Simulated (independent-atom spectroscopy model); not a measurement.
# X-ray reflectivity of Bi₂Se₃ / Ru / MgF₂ / SiC

Model calculation of the specular X-ray reflectivity by Parratt recursion with Névot-Croce roughness and Henke factors; no beam divergence or background; θ is the grazing angle of incidence, not 2θ. Photon energy 6930.3 eV; layers from the top.

```tsv
layer	density (g/cm³)	thickness (nm)	roughness of its top (nm)
Bi₂Se₃	6.76	22.9	0.91
Ru	11	23.4	0.26
MgF₂	2.7	7.1	0.39
SiC	3.21	substrate	0.48
```

(θ (°), log₁₀ R): (0.070, -0.02), (0.090, -0.02), (0.110, -0.03), (0.130, -0.03), (0.150, -0.04), (0.170, -0.05), (0.190, -0.05), (0.210, -0.06), (0.230, -0.07), (0.250, -0.08), (0.270, -0.09), (0.290, -0.11), (0.310, -0.13), (0.330, -0.15), (0.350, -0.19), (0.370, -0.25), (0.390, -0.37), (0.410, -0.70), (0.430, -1.35), (0.450, -0.71), (0.470, -0.57), (0.490, -0.73), (0.510, -1.29), (0.530, -1.88), (0.550, -1.35), (0.570, -1.33), (0.590, -1.16), (0.610, -1.16), (0.630, -1.51), (0.650, -2.45), (0.670, -2.90), (0.690, -2.84), (0.710, -3.34), (0.730, -2.07), (0.750, -1.71), (0.770, -1.68), (0.790, -1.92), (0.810, -2.51), (0.830, -3.08), (0.850, -2.74), (0.870, -2.86), (0.890, -3.36), (0.910, -2.66), (0.930, -2.24), (0.950, -2.14), (0.970, -2.29), (0.990, -2.76), (1.010, -3.61), (1.030, -3.10), (1.050, -2.86), (1.070, -2.98), (1.090, -3.13), (1.110, -2.85), (1.130, -2.61), (1.150, -2.60), (1.170, -2.82), (1.190, -3.40), (1.210, -4.08), (1.230, -3.35), (1.250, -3.12)

The reflectivity stays below one half from 0.39° on. Away from its ends the grid shows 9 minima deeper than 0.02 in log₁₀ R, and log₁₀ R is -3.1 at 1.25°.
